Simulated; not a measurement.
Data:

Mo$_{2}$N:
```
Mo2N
1.0
   -2.09549     2.09549     3.95359
    2.09549    -2.09549     3.95359
    2.09549     2.09549    -3.95359
Mo N
4 2
Cartesian
  0.00000   2.09549   3.86830
  0.00000   0.00000   1.89151
  0.00000   0.00000   6.01567
  0.00000   2.09549   0.08529
  2.09549   0.00000   1.97679
  0.00000   0.00000   3.95359
```

This is the LDA-relaxed structure.

Task: All from plane-wave PAW LDA, unless another level is named. Give the bulk modulus (Birch–Murnaghan fit).

Result: 327 GPa.

Task: Next, the highest zone-centre frequency?

Result: 654 cm⁻¹.

Space group I4_1/amd (anti-anatase). The first step of the workflow began from a Materials Project structure, measured or hypothetical; the Crystallography Open Database files this formula in space group No. 141, but the cells were not matched. Its standing as an ambient phase is unchecked. The cell was relaxed with LDA under the symmetry of its start; phonons show weakly imaginary modes. The run is not spin-polarised. As this level gives no gap, phonon frequencies hold no LO–TO term and depend on the k-mesh and smearing (Fermi–Dirac, 0.1 eV here).

Potentials: the earlier of the program's two PAW sets. The files were generated under PBE; for other functionals the program regenerates the frozen cores, and for LDA and PBEsol the local potential too.
